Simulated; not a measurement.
A calculation with the unnamed code. Plane-wave DFT: natural occupations of the f shells on orthogonalised atomic orbitals at the end of the run, rising, by spin; atoms or cell relaxed as the task says.

```
cell
1.0
     7.0543    0.0000    0.0000
     0.0000    7.0543    0.0000
     0.0000    0.0000    7.0543
Br Gd Na
6 1 3
Direct
  0.1490 0.4500 0.6762
  0.2529 0.9613 0.7664
  0.6314 0.6468 0.5335
  0.9196 0.1124 0.3877
  0.9740 0.6490 0.1460
  0.5162 0.2666 0.1308
  0.9849 0.7704 0.5110
  0.4993 0.8265 0.0720
  0.0899 0.2584 0.0189
  0.4325 0.2661 0.4836
```

Starting moments (μB): Gd 7.59; others 0.

| quantity | value |
| --- | --- |
| cell charge | 0 e |
| spin | collinear |
| scf start | atoms |
| lower state search | off |
| functional | PBE |
| wave cutoff | 420 eV |
| k mesh | 1, 1, 1 |
| k shift | 0, 0, 0 mesh steps |
| gaussian smearing | 0.05 eV |
| task | relax cell and atoms |

Task: How are the f shells occupied at the end?

Result: 

```csv
shell atom,shell element,shell spin,shell occupation 1 (e),shell occupation 2 (e),shell occupation 3 (e),shell occupation 4 (e),shell occupation 5 (e),shell occupation 6 (e),shell occupation 7 (e)
7,Gd,up,1,1,1,1,1,1,1
7,Gd,down,0,0.01,0.01,0.02,0.02,0.03,0.05
```

Caveats: Gd without a U keeps its half-filled shell, but its 4f levels lie too near the Fermi level; coarse k mesh; occupations loosely converged; open f or d shells may hold a state above the lowest.

Time and hardware: of two timed runs behind this (PBE cell relaxation; inputs of 10 atoms), the shorter took 23 s of wall time and the longer 3.6 min, on 8 threads of Arm Neoverse V1. Launch command: `dft run input.yaml --threads 8 --pin off --max-ram 14336MiB --backend cpu --events-out ev --progress --plain --runs-dir out`. The hosts were shared with other jobs. The program was a development build.
